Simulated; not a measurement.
BeF₂ in space group P3_121 (No. 152; Be on 3a, F on 6c), the unnamed program at the PBEsol level (PAW). The conduction-band minimum lies at Γ, with 1 equivalent valley. Second derivatives d²E/dk² of the lowest band at one valley (eV·Å²), along Cartesian directions:

```json
[
 {"direction": "[100]", "d²E/dk²": "11.55"},
 {"direction": "[010]", "d²E/dk²": "11.55"},
 {"direction": "[001]", "d²E/dk²": "11.77"},
 {"direction": "[110]", "d²E/dk²": "11.55"},
 {"direction": "[101]", "d²E/dk²": "11.66"},
 {"direction": "[011]", "d²E/dk²": "11.66"}
]
```

### Question
Find the principal effective masses, the density-of-states mass and the conductivity mass.

### Answer
Off-diagonal terms follow from H_xy = H[110] − (H_xx + H_yy)/2, and m*/mₑ = 7.620 eV·Å² over each eigenvalue: 0.65, 0.66, 0.66. One valley's DOS mass (m₁m₂m₃)^(1/3) = 0.66, conductivity mass 3/(Σ 1/mᵢ) = 0.66 mₑ.

### Question
What effective density of states Nc follows at 300 K for parabolic valleys?

### Answer
Nc = 2.509e19 × 1 × (0.66)^(3/2) ≈ 1.3e19 cm⁻³.

The workflow started from a Materials Project entry (that database holds measured and hypothetical structures alike); the Crystallography Open Database files this formula in space group No. 152, but the cells were not matched. Whether it is the stable phase at ambient conditions was not checked. The PBEsol relaxation kept the symmetry of its start; whether a distortion lowers the energy is not shown.

Potentials: the later of the program's two PAW sets.

Edges and masses are those of Kohn–Sham bands, whose gap is no quasiparticle gap.
